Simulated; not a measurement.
**CsPbBr3 with Li replacing Cs: gradients before and after relaxing the atoms**

Start: a supercell of CsPbBr3 (cubic perovskite type, Pm-3m) built from an entry of the Crystallography Open Database (COD), with all atoms left at the host's positions.

```
CELL_PARAMETERS angstrom
-5.87000 5.87000 5.87000
5.87000 -5.87000 5.87000
5.87000 5.87000 -5.87000
ATOMIC_POSITIONS crystal
Li 0.00000 0.00000 0.00000
Cs 0.50000 0.50000 0.00000
Cs 0.50000 0.00000 0.50000
Cs 0.00000 0.50000 0.50000
Pb 0.50000 0.50000 0.50000
Pb 0.00000 0.00000 0.50000
Pb 0.00000 0.50000 0.00000
Pb 0.50000 0.00000 0.00000
Br 0.50000 0.25000 0.25000
Br 0.00000 0.75000 0.25000
Br 0.00000 0.25000 0.75000
Br 0.50000 0.75000 0.75000
Br 0.25000 0.50000 0.25000
Br 0.75000 0.00000 0.25000
Br 0.75000 0.50000 0.75000
Br 0.25000 0.00000 0.75000
Br 0.25000 0.25000 0.50000
Br 0.75000 0.75000 0.50000
Br 0.75000 0.25000 0.00000
Br 0.25000 0.75000 0.00000
```

Atoms are numbered from 1 in the order listed; like atoms form one site, named after its first atom.

All values are calculated (DFT, PBE, plane waves and PAW, scalar-relativistic, 420 eV cutoff, Γ-centred 2×2×2 k-points, Fermi–Dirac smearing 0.01 eV), not measured.

The largest force at the start is 0.051 eV/Å. Relaxing the ions at fixed cell moves them by 0.070 Å at most (atom 9, Br) and 0.054 Å rms.

| site | atom | moved (Å) | first shell before | first shell after | V_zz before (10²¹ V/m²) | η before |
| --- | --- | --- | --- | --- | --- | --- |
| Li | 1 | 0.000 | 12 Br at 4.15 Å | 12 Br at 4.08 Å | 0.00 | – |
| Cs | 2 | 0.000 | 12 Br at 4.15 Å | 12 Br at 4.15–4.22 Å | -0.10 | 0.00 |
| Pb | 5 | 0.000 | 6 Br at 2.93–2.94 Å | 6 Br at 2.94 Å | 0.16 | 0.00 |
| Br | 9 | 0.070 | 2 Pb at 2.94 Å, angle 180° | 2 Pb at 2.94 Å, angle 177° | 19.07 | 0.06 |

Task: What are V_zz and η after the relaxation?

Result: 

| site | atom | V_zz after | η after | change of V_zz |
| --- | --- | --- | --- | --- |
| Li | 1 | 0.00 | – | 0.00 |
| Cs | 2 | -0.82 | 0.00 | -0.72 |
| Pb | 5 | -1.53 | 0.00 | -1.69 |
| Br | 9 | 19.00 | 0.04 | -0.07 |

The largest change of V_zz is on Pb, from 0.16 to -1.53. V_zz changes sign on Pb (same axis).

The defect repeats with the cell of 20 atoms, so it feels its images: sites between two images don't show the values beside a lone defect, and zeros or small values of η there can come from the images' arrangement. Br carries a gradient in the pure host already, so the values there aren't the defect's effect alone. This high-symmetry form of CsPbBr3 is unstable when cold, to tilts of the octahedra. The symmetry of the cell holds that distortion back, wholly or in part, and it would change the field gradients, the more the larger the distortion. Spin–orbit coupling is left out, which by the program's warning shifts gradients at and beside heavy atoms such as Pb by some per cent, and by up to a factor of two.
Before: The neighbours have not yet relaxed around the defect (largest force 0.051 eV/Å), so a real crystal will differ.
After: The relaxation keeps the site symmetry m-3m of the start, so the impurity can't leave its site; a start off the site could end lower.

Of two timed runs behind this (inputs of 20 atoms), the shorter needed 37 s of wall time and the longer 69 s, on one thread of Arm Neoverse V1. Launch command: `dft run input.yaml --threads 1 --pin off --max-ram 2560MiB --backend cpu --events-out ev --progress --plain --runs-dir out`. The machines were shared, and the program was a development build.
